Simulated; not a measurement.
A starting guess for GaCuSe2:

```xyz
8
Lattice="-2.7989 2.7989 5.5157 2.7989 -2.7989 5.5157 2.7989 2.7989 -5.5157" Properties=species:S:1:pos:R:3 pbc="T T T"
Cu     0.0000     2.7989     2.7579
Cu     0.0000     0.0000     0.0000
Ga     2.7989     0.0000     2.7579
Ga     0.0000     0.0000     5.5157
Se     1.3994     1.4409    -1.3789
Se     1.3994     1.3580     4.1368
Se     4.1569     1.3994     1.3789
Se    -1.3580     1.3994     6.8947
```

Question: What pressure and largest force component does DFT-PBEsol with PAW potentials find here?

Answer: 0.1 GPa and 0.81 eV/Å.

Question: Cell and atoms are relaxed under the start's symmetry. What changes?

Answer: The volume shrinks by 0.6 % and the energy changes by -18 meV/atom; space group I-42d. Structure at the end of this first relaxation, on a 6×6×6 k-mesh:
```xyz
8
Lattice="-2.7854 2.7854 5.5355 2.7854 -2.7854 5.5355 2.7854 2.7854 -5.5355" Properties=species:S:1:pos:R:3 pbc="T T T"
Cu     0.0000     2.7854     2.7677
Cu     0.0000     0.0000     0.0000
Ga     2.7854     0.0000     2.7677
Ga     0.0000     0.0000     5.5355
Se     1.3927     1.3472    -1.3839
Se     1.3927     1.4382     4.1516
Se     4.2236     1.3927     1.3839
Se    -1.4382     1.3927     6.9193
```

Symmetry was held in the PBEsol relaxation. No spin polarisation was allowed.

Potentials: the later of the program's two PAW sets.
